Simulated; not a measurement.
P2Ru (Pnnm), relaxed with PBE (plane waves, PAW): a = 5.1403 Å, b = 5.9216 Å, c = 2.9000 Å, α = β = γ = 90.00°.

| Quantity | Value |
|---|---|
| gap (eV) | 0.49 |
| ΔH_f (eV/atom) | -0.64 |

**Question.** The same phase is relaxed and computed with PBEsol in the same code. What are the cell and these values now?

**Answer.** a = 5.103 Å, b = 5.869 Å, c = 2.862 Å, α = β = γ = 90.00°.

- gap (eV): 0.46
- ΔH_f (eV/atom): -0.71

Standing as an ambient phase not checked: P2Ru, Pnnm (P on 4g, Ru on 2a). All cells were relaxed under the symmetry of their starts (and spin orders); stability against distortions was not tested throughout. Rows with no word on spin ran without spin polarisation. Scalar-relativistic: spin–orbit coupling is off unless named, which matters more the heavier the elements.

Potentials: the later of the program's two PAW sets.

The program is a plane-wave DFT code.

Formation energies count from the lowest solids of the elements computed at the same level, not from gases.
